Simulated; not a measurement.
MgCdS₂:
```
MgCdS2
1.0
    4.07500     0.00000     0.00000
   -2.03750     3.52905     0.00000
    0.00000     0.00000     6.57316
Cd S Mg
1 2 1
Direct
  0.33333   0.66667   0.00639
  0.33333   0.66667   0.39031
  0.66667   0.33333   0.87324
  0.66667   0.33333   0.50006
```

Relaxed with PBEsol.

Question: Which orbitals make up the states near the band edges in PBEsol in a plane-wave PAW code?

Answer: Top 1 eV of the valence band: S 3p 92 %. Bottom 1 eV of the conduction band: Cd 5s 42 %, S 3s 23 %, S 3p 18 %, Mg 3s 14 %. Projections are on Löwdin-orthogonalised atomic valence shells; empty p or d shells of many metals are not among them.

Question: Tabulate the density of states.

Answer: States/eV per cell of 4 atoms, in 0.25 eV bins, energy from the valence-band maximum.

| E (eV) | total | S 3p | Cd 4d | Cd 5s |
|---|---|---|---|---|
| -7.85 | 0.00 | 0.00 | 0.00 | 0.00 |
| -7.60 | 0.00 | 0.00 | 0.00 | 0.00 |
| -7.35 | 12.58 | 0.77 | 11.72 | 0.03 |
| -7.10 | 20.03 | 0.50 | 19.28 | 0.03 |
| -6.85 | 5.01 | 0.14 | 4.58 | 0.05 |
| -6.60 | 2.38 | 0.05 | 2.10 | 0.01 |
| -6.35 | 0.00 | 0.00 | 0.00 | 0.00 |
| -6.10 | 0.00 | 0.00 | 0.00 | 0.00 |
| -5.85 | 0.00 | 0.00 | 0.00 | 0.00 |
| -5.60 | 0.00 | 0.00 | 0.00 | 0.00 |
| -5.35 | 0.00 | 0.00 | 0.00 | 0.00 |
| -5.10 | 0.00 | 0.00 | 0.00 | 0.00 |
| -4.85 | 0.00 | 0.00 | 0.00 | 0.00 |
| -4.60 | 0.00 | 0.00 | 0.00 | 0.00 |
| -4.35 | 0.00 | 0.00 | 0.00 | 0.00 |
| -4.10 | 0.73 | 0.49 | 0.01 | 0.20 |
| -3.85 | 2.60 | 1.76 | 0.05 | 0.65 |
| -3.60 | 3.15 | 2.14 | 0.07 | 0.69 |
| -3.35 | 2.08 | 1.49 | 0.06 | 0.21 |
| -3.10 | 3.21 | 2.42 | 0.07 | 0.14 |
| -2.85 | 1.43 | 1.11 | 0.04 | 0.03 |
| -2.60 | 1.52 | 1.26 | 0.04 | 0.02 |
| -2.35 | 2.66 | 2.30 | 0.07 | 0.05 |
| -2.10 | 2.66 | 2.34 | 0.07 | 0.04 |
| -1.85 | 3.82 | 3.43 | 0.10 | 0.04 |
| -1.60 | 4.20 | 3.86 | 0.10 | 0.04 |
| -1.35 | 4.58 | 4.24 | 0.12 | 0.03 |
| -1.10 | 5.21 | 4.82 | 0.17 | 0.02 |
| -0.85 | 5.27 | 4.85 | 0.22 | 0.01 |
| -0.60 | 2.56 | 2.34 | 0.13 | 0.01 |
| -0.35 | 1.66 | 1.51 | 0.10 | 0.00 |
| -0.10 | 0.66 | 0.60 | 0.04 | 0.00 |
| 0.15 | 0.00 | 0.00 | 0.00 | 0.00 |
| 0.40 | 0.00 | 0.00 | 0.00 | 0.00 |
| 0.65 | 0.00 | 0.00 | 0.00 | 0.00 |
| 0.90 | 0.00 | 0.00 | 0.00 | 0.00 |
| 1.15 | 0.00 | 0.00 | 0.00 | 0.00 |
| 1.40 | 0.00 | 0.00 | 0.00 | 0.00 |
| 1.65 | 0.00 | 0.00 | 0.00 | 0.00 |
| 1.90 | 0.00 | 0.00 | 0.00 | 0.00 |
| 2.15 | 0.02 | 0.00 | 0.00 | 0.01 |
| 2.40 | 0.06 | 0.01 | 0.00 | 0.03 |
| 2.65 | 0.10 | 0.02 | 0.00 | 0.04 |
| 2.90 | 0.16 | 0.03 | 0.00 | 0.07 |
| 3.15 | 0.25 | 0.06 | 0.00 | 0.11 |
| 3.40 | 0.42 | 0.09 | 0.00 | 0.17 |
| 3.65 | 1.36 | 0.24 | 0.00 | 0.47 |
| 3.90 | 2.24 | 0.41 | 0.00 | 0.77 |
| 4.15 | 2.16 | 0.39 | 0.00 | 0.67 |
| 4.40 | 2.38 | 0.28 | 0.00 | 0.38 |
| 4.65 | 2.63 | 0.26 | 0.00 | 0.23 |
| 4.90 | 2.31 | 0.22 | 0.00 | 0.18 |
| 5.15 | 2.19 | 0.26 | 0.00 | 0.31 |
| 5.40 | 2.78 | 0.27 | 0.00 | 0.27 |
| 5.65 | 2.90 | 0.20 | 0.00 | 0.14 |
| 5.90 | 1.23 | 0.08 | 0.00 | 0.04 |
| 6.15 | 3.51 | 0.27 | 0.00 | 0.08 |
| 6.40 | 3.76 | 0.28 | 0.00 | 0.12 |
| 6.65 | 1.49 | 0.09 | 0.00 | 0.04 |

Space group P3m1. The start of the workflow was typed in or built on a structure type; neither database checked (COD, Materials Project) lists it. Its standing as an ambient phase is unchecked. The PBEsol relaxation kept the symmetry of its start; its stability against distortions is not shown here. The volume moved by 22 % from the start of the relaxation. Spin–orbit coupling is left out wherever it is not named.

Potentials: the earlier of the program's two PAW sets. The files were generated under PBE; for other functionals the program regenerates the frozen cores, and for LDA and PBEsol the local potential too.
